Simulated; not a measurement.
According to the unnamed program at the LDA level (PAW), La in the hcp (Mg type) structure (P6_3/mmc) relaxes to a = 3.574 Å, c = 5.905 Å. La has 12 nearest neighbours from 3.57 Å (anticuboctahedral).

Electronic character: metallic (no gap).

An equation-of-state fit gives a bulk modulus of 26.9 GPa. The relaxed-ion elastic constants in GPa are C11 = 50.3, C12 = 11.0, C13 = 18.1, C33 = 54.9, C44 = 7.7. The elastic constants imply a Debye temperature near 141 K. The highest mode at Γ lies at 87 cm⁻¹.

The workflow started from an entry of the Crystallography Open Database (COD). Its sites differ from those of the usual phase in this space group: another stacking or structure type. The cell was relaxed with LDA under the symmetry of its start; its stability against distortions is not shown here. As this level gives no gap, shear constants depend on the k-mesh and smearing (Fermi–Dirac, 0.1 eV here). As this level gives no gap, phonon frequencies hold no LO–TO term and depend on the k-mesh and smearing (Fermi–Dirac, 0.1 eV here). Axis ratios of metals converge slowly with the k-mesh, so a and c are less sure than the volume. Scalar-relativistic: spin–orbit coupling is off unless named, which matters more the heavier the elements.

Potentials: the earlier of the program's two PAW sets. The files were generated under PBE; for other functionals the program regenerates the frozen cores, and for LDA and PBEsol the local potential too.
